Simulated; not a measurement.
TiSe$_{2}$:
```
TiSe2
1.0
    3.54666     0.00000     0.00000
   -1.77333     3.07150     0.00000
    0.00000     0.00000     6.14977
Ti Se
1 2
Cartesian
  0.00000   0.00000   0.00000
  0.00000   2.04767   1.51950
  1.77333   1.02383   4.63027
```

This is the r²SCAN+D4-relaxed structure.

Task: All from DFT-r²SCAN+D4 with PAW potentials, unless another level is named. Predict the Poisson's ratio.

Result: 0.22.

Task: Predict the highest zone-centre frequency.

Result: 303 cm⁻¹.

Space group P-3m1 (CdI2 type). The cell was relaxed with r²SCAN+D4 under the symmetry of its start; of distortions, only those at the zone centre were tested. The run is not spin-polarised. As this level gives no gap, phonon frequencies hold no LO–TO term and depend on the k-mesh and smearing (Fermi–Dirac, 0.1 eV here).

Potentials: the later of the program's two PAW sets.
